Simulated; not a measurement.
Al12Si:
```
CELL_PARAMETERS angstrom
      0.00000     4.93780     4.93780
      4.93780     0.00000     4.93780
      4.93780     4.93780     0.00000
ATOMIC_POSITIONS crystal
  Si 0.00000 0.00000 0.00000
  Al 0.61355 0.86461 0.13539
  Al 0.86461 0.13539 0.61355
  Al 0.13539 0.61355 0.86461
  Al 0.13539 0.38645 0.61355
  Al 0.38645 0.61355 0.13539
  Al 0.61355 0.13539 0.38645
  Al 0.86461 0.61355 0.38645
  Al 0.61355 0.38645 0.86461
  Al 0.38645 0.86461 0.61355
  Al 0.38645 0.13539 0.86461
  Al 0.13539 0.86461 0.38645
  Al 0.86461 0.38645 0.13539
```

Relaxed with PBE+D3(BJ). Special points in fractions of this cell's reciprocal vectors: Γ (0.000, 0.000, 0.000); X (0.500, 0.000, 0.500); U (0.625, 0.250, 0.625); K (0.375, 0.375, 0.750); L (0.500, 0.500, 0.500); W (0.500, 0.250, 0.750); W2 (0.750, 0.250, 0.500).

Task: List the band energies nearest the Fermi level at these points for plane-wave PAW PBE+D3(BJ).

Result: In eV from the Fermi level; about four levels below and three above (degenerate sets whole), none deeper than 8.9 eV; points with the same levels are listed once.

```
k                          below           above
-  -----------------------------  --------------
Γ        -3.46 -2.71 -0.31 -0.31  0.93 0.93 0.93
X        -1.40 -1.00 -0.50 -0.07  1.40 1.41 1.91
U        -1.04 -0.90 -0.70 -0.33  0.30 0.38 0.93
L  -0.78 -0.78 -0.71 -0.50 -0.01  1.00 1.43 1.43
W        -1.36 -0.88 -0.40 -0.07  0.02 0.22 0.39
```

Space group Fm-3. The start of the workflow was typed in or built on a structure type; neither database checked (COD, Materials Project) lists it. Whether it is the stable phase at ambient conditions was not checked. The PBE+D3(BJ) relaxation kept the symmetry of its start; its stability against distortions is not shown here. The volume moved by -43 % from the start of the relaxation. Its formation energy is positive at this level, so the cell may be metastable or incomplete.

Potentials: the earlier of the program's two PAW sets.
